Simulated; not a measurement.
Relaxed CsSnBr3 (cubic perovskite):

```yaml
crystal:
  lattice:
    - [11.79284, 0.00000, 0.00000]
    - [5.89642, 5.89642, 0.00000]
    - [0.00000, 0.00000, 5.89642]
  atoms:
    - { symbol: Cs, position: [0.00000, 0.00000, 0.00000] }
    - { symbol: Cs, position: [0.50000, 0.00000, 0.00000] }
    - { symbol: Sn, position: [0.00000, 0.50000, 0.50000] }
    - { symbol: Sn, position: [0.50000, 0.50000, 0.50000] }
    - { symbol: Br, position: [0.75000, 0.50000, 0.50000] }
    - { symbol: Br, position: [0.25000, 0.50000, 0.50000] }
    - { symbol: Br, position: [0.00000, 0.50000, 0.00000] }
    - { symbol: Br, position: [0.50000, 0.50000, 0.00000] }
    - { symbol: Br, position: [0.25000, 0.00000, 0.50000] }
    - { symbol: Br, position: [0.75000, 0.00000, 0.50000] }
```

The atoms are displaced by Q × the pattern below (from a DFPT mode at M = (0.5, 0.5, 0.0), largest move 1; Q in Å), at fixed cell. (q is in reciprocal vectors of the primitive cell; the cell shown is doubled to hold the pattern.)

```json
[
 {"atom": "Br5", "x": "0.000", "y": "1.000", "z": "0.000"},
 {"atom": "Br6", "x": "0.000", "y": "-1.000", "z": "0.000"},
 {"atom": "Br9", "x": "1.000", "y": "0.000", "z": "0.000"},
 {"atom": "Br10", "x": "-1.000", "y": "0.000", "z": "0.000"}
]
```

Atoms not listed stay in place.

Calculation: PBE (plane waves to 420 eV, PAW, scalar-relativistic). k mesh 6×6×6 (Γ-centred), Fermi-Dirac smearing 0.05 eV. The energy includes the smearing's −TS. CsSnBr3 was placed on the cubic-perovskite prototype, the structure it takes around room temperature and above; on cooling it distorts. CsSnBr3 was relaxed with its symmetry unable to fall. The zero of ΔE is the undisplaced structure.

| Q (Å) | ΔE (meV/cell) |
|---|---|
| -0.1000 | 23.2 |
| -0.0833 | withheld |
| -0.0667 | 10.3 |
| -0.0500 | 5.8 |
| -0.0333 | 2.6 |
| -0.0167 | 0.6 |
| 0.0000 | 0.0 |
| 0.0167 | 0.6 |
| 0.0333 | 2.6 |
| 0.0500 | 5.8 |
| 0.0667 | 10.3 |
| 0.0833 | withheld |
| 0.1000 | 23.2 |

Q: Fit an even polynomial form (powers 2, 4) to the given rows and predict ΔE at Q = -0.0833.

A: Least squares on the 11 given rows: ΔE = (2316)·Q² + (336.1)·Q⁴, in meV/cell with Q in Å; root-mean-square residual 0.02 meV/cell. At -0.0833 the fit gives 16.1 meV/cell; the calculation gives 16.1 meV/cell, the same to the digits shown. The quadratic term alone would give 16.1 meV/cell. Over this range the quartic term is smaller than the rounding of the rows, so they don't fix its coefficient: the mode is harmonic to the digits shown.

(A displaced cell: forces are minus the slopes of the energy, force constants its curvatures, and phonons follow from these.)
